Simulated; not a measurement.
An input:

Input:
```yaml
crystal:
  lattice:
    - [3.7163121674, 0.0, 0.0]
    - [-1.8581560837, 3.2184207454, 0.0]
    - [0.0, 0.0, 5.7962603447]
  atoms:
    - { symbol: Sn, position: [0.3333333333, 0.6666666667, 0.0079909666] }
    - { symbol: Se, position: [0.0, 0.0, 0.7335461725] }
    - { symbol: S, position: [0.6666666667, 0.3333333333, 0.2584628608] }
kpoints:
  mp_grid: { grid: [9, 9, 5] }
basis: { xc_grid: 2 }
hamiltonian:
  xc: lda
  pseudopotentials: { kind: paw }
scf:
  occupations: { method: gaussian, width: 0.01 }
relax:
  f_tol: 0.002
  max_steps: 60
  cell: { stress_tol: 0.008 }
output: { eigenvalues: true }
```

Question: How many symmetry operations and irreducible k-points will the run report?

Answer: 6 operations, 50 of 405 k-points.

Question: With a cutoff of 420 eV, how many plane waves at Γ?

Answer: 1375.

It took very roughly 40 core-seconds on shared server cores.

Space group P3m1. The first step of the workflow began from a Materials Project structure, measured or hypothetical; the Crystallography Open Database copy checked does not list it. With Se and S taken as one species the cell has the higher symmetry P-3m1, so it may be an ordered model of a mixed-site phase. Whether it is the stable phase at ambient conditions was not checked. The LDA relaxation kept the symmetry of its start; whether a distortion lowers the energy is not shown. A crystal of weakly bound layers computed without a dispersion correction: the cell and the soft elastic constants depend strongly on that. Scalar-relativistic: spin–orbit coupling is off unless named, which matters more the heavier the elements.

Potentials: the later of the program's two PAW sets.

The program is a plane-wave DFT code.
